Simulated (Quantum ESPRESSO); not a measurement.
# Kohn-Sham bands of WSe2 monolayer

```xyz
3
Lattice="3.3199 0.0000 0.0000 -1.6600 2.8751 0.0000 0.0000 0.0000 17.3244" Properties=species:S:1:pos:R:3 pbc="T T F"
W     -1.6600     0.9584     0.0000
Se     1.6600    -0.9584    -1.6622
Se     1.6600    -0.9584     1.6622
```

Materials Project entry mp-1821; symmetrised, unrelaxed at this level. Computed values, not measurements, from PBEsol: Quantum ESPRESSO (norm-conserving PseudoDojo potentials, cutoff 69 Ry, no spin polarisation, no spin-orbit coupling) on a Γ-centred 12×12×1 mesh, then Wannier90. Density: 12×12×1 mesh, cold smearing 0.01 Ry. The layer is cut from the bulk entry, unrelaxed, and repeats every 17.3 Å along c. Spin-orbit coupling is left out although heavy elements are present.

Energies are relative to the valence-band maximum; weights are on the orthonormalised atomic waves of the pseudopotential files, averaged over the group. 46 electrons a cell are treated as valence.

```
bands  from (eV)  to (eV)  filling  weight on atomic waves
-----  ---------  -------  -------  ----------------------
1         -74.03   -74.02   filled              (withheld)
2–11      -47.60   -47.54   filled              (withheld)
12–14     -38.35   -38.14   filled              (withheld)
15–16     -14.74   -12.39   filled              (withheld)
17–23      -6.31     0.00   filled              (withheld)
```

Problem. Which atomic shells make up each group?

Solution. 
- 1, weight on atomic waves: W 5s 98 %
- 2–11, weight on atomic waves: Se 3d 100 %
- 12–14, weight on atomic waves: W 5p 99 %
- 15–16, weight on atomic waves: Se 4s 81 %, W 5d 9 %, W 6s 7 %
- 17–23, weight on atomic waves: Se 4p 59 %, W 5d 34 %

The Kohn-Sham gap over both meshes and the path is 1.51 eV.
